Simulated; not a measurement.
CsCl (CsCl type, Pm-3m), LDA (plane waves, PAW): ε∞ = 3.16, cell volume 62.54 Å³. Infrared-active transverse modes:

| ω_TO (cm⁻¹) | oscillator strength S_xx (e²/amu) |
|---|---|
| 111.2 | 0.06526 |

Compute the static dielectric constant.

Each mode adds (4.921e7/V) S/ω²: 4.15. So ε0 = 7.31.

What LO frequency does the Lyddane–Sachs–Teller relation give?

ω_LO = ω_TO √(ε0/ε∞) = 169 cm⁻¹.

The cell was relaxed with LDA under the symmetry of its start. Spin–orbit coupling is left out wherever it is not named.

Potentials: the earlier of the program's two PAW sets. The files were generated under PBE; for other functionals the program regenerates the frozen cores, and for LDA and PBEsol the local potential too.
